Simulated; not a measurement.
NbSiO:
```
NbSiO
1.0
    3.26749     0.00000     0.00000
    0.00000     3.26749     0.00000
    0.00000     0.00000     6.89415
Nb Si O
2 2 2
Direct
  0.00000   0.50000   0.70103
  0.50000   0.00000   0.29897
  0.00000   0.00000   0.00000
  0.50000   0.50000   0.00000
  0.50000   0.00000   0.60963
  0.00000   0.50000   0.39037
```

Relaxed with r²SCAN. Special points in fractions of this cell's reciprocal vectors: Γ (0.000, 0.000, 0.000); X (0.000, 0.500, 0.000); M (0.500, 0.500, 0.000); Z (0.000, 0.000, 0.500); R (0.000, 0.500, 0.500); A (0.500, 0.500, 0.500).

**Question.** List the band energies nearest the Fermi level at these points for r²SCAN in a plane-wave PAW code.

**Answer.** In eV from the Fermi level; about four levels below and three above (degenerate sets whole), none deeper than 8.9 eV; points with the same levels are listed once.

| k | below | above |
|---|---|---|
| Γ | -2.80 -0.95 -0.06 -0.06 | 0.81 1.10 1.48 |
| X | -1.39 -1.39 -0.66 -0.66 | 2.42 2.42 2.47 2.47 |
| M | -4.89 -4.89 -3.36 -3.36 | 1.37 1.37 2.13 2.13 |
| Z | -3.68 -3.63 -3.53 -3.53 | 0.10 0.15 0.15 |
| R | -1.08 -1.08 -0.27 -0.27 | 1.48 1.48 2.13 2.13 |
| A | -4.82 -4.82 -3.41 -3.41 | 0.15 0.15 2.09 2.09 |

Space group P4/nmm. The start of the workflow was typed in or built on a structure type; neither database checked (COD, Materials Project) lists it. Its standing as an ambient phase is unchecked. The r²SCAN relaxation kept the symmetry of its start; its stability against distortions is not shown here. The workflow began spin-polarised and lost its moments. Scalar-relativistic: spin–orbit coupling is off unless named, which matters more the heavier the elements.

Potentials: the earlier of the program's two PAW sets. The files were generated under PBE; for other functionals the program regenerates the frozen cores, and for LDA and PBEsol the local potential too.
